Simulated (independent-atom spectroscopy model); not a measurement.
Calculated: specular X-ray reflectivity by Parratt recursion with Névot-Croce roughness and Henke factors; no beam divergence or background; θ is the grazing angle of incidence, not 2θ. Photon energy 6930.3 eV (λ = 1.7890 Å).

Question: A film of Pd lies on Si (density 2.33 g/cm³, roughness 0.58 nm). What thickness, density and surface roughness give this curve?

| θ (°) | log₁₀ R |
| --- | --- |
| 0.1 | -0.02 |
| 0.15 | -0.03 |
| 0.2 | -0.04 |
| 0.25 | -0.06 |
| 0.3 | -0.08 |
| 0.35 | -0.11 |
| 0.4 | -0.15 |
| 0.45 | -0.22 |
| 0.5 | -0.32 |
| 0.55 | -0.48 |
| 0.6 | -0.74 |
| 0.65 | -1.15 |
| 0.7 | -1.76 |
| 0.75 | -2.30 |
| 0.8 | -2.01 |
| 0.85 | -1.80 |
| 0.9 | -1.74 |
| 0.95 | -1.79 |
| 1 | -1.93 |
| 1.05 | -2.16 |
| 1.1 | -2.50 |
| 1.15 | -2.95 |
| 1.2 | -3.26 |
| 1.25 | -3.05 |
| 1.3 | -2.81 |
| 1.35 | -2.69 |
| 1.4 | -2.66 |
| 1.45 | -2.71 |
| 1.5 | -2.84 |
| 1.55 | -3.03 |
| 1.6 | -3.30 |
| 1.65 | -3.61 |
| 1.7 | -3.80 |
| 1.75 | -3.70 |
| 1.8 | -3.53 |
| 1.85 | -3.42 |
| 1.9 | -3.38 |
| 1.95 | -3.41 |
| 2 | -3.49 |
| 2.05 | -3.63 |

Answer: The curve was made with thickness 9.51 nm, density 10.63 g/cm³ and roughness 0.26 nm. In a fit the fringe spacing fixes the thickness, the fringe contrast, and the critical angle where the film's is the higher one, the density, and the decay at high angle the roughness. Three successive clear minima on this grid, from 0.75° to 1.7°, give λ/(2Δsin θ) ≈ 11 nm without a refraction correction.
